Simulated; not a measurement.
MgO:
```xyz
4
Lattice="3.4517 0.0000 0.0000 -1.7258 2.9892 0.0000 0.0000 0.0000 4.1395" Properties=species:S:1:pos:R:3 pbc="T T T"
Mg     1.7258     0.9964     3.1047
Mg     0.0000     1.9928     1.0349
O      1.7258     0.9964     1.0349
O      0.0000     1.9928     3.1047
```

Cartesian axes are those of the cell as given.

Give the high-frequency dielectric tensor and the Born effective charge tensors of the independent atoms from DFPT, LDA in a plane-wave PAW code.


ε∞:
```
3.00  0.00  0.00
0.00  3.00  0.00
0.00  0.00  3.02
```
Z* of atom 1 (Mg), rows: field, columns: displacement, in e:
```
1.77  0.00  0.00
0.00  1.77  0.00
0.00  0.00  2.00
```
Z* of atom 3 (O), rows: field, columns: displacement, in e:
```
-1.77   0.00   0.00
 0.00  -1.77   0.00
 0.00   0.00  -2.00
```


Space group P6_3/mmc. The first step of the workflow began from a Materials Project structure, measured or hypothetical; the Crystallography Open Database copy checked does not list it. It is not the phase usual at ambient conditions (space group No. 225). Symmetry was held in the LDA relaxation; phonons on a q-mesh show no instability.

Potentials: the earlier of the program's two PAW sets. The files were generated under PBE; for other functionals the program regenerates the frozen cores, and for LDA and PBEsol the local potential too.
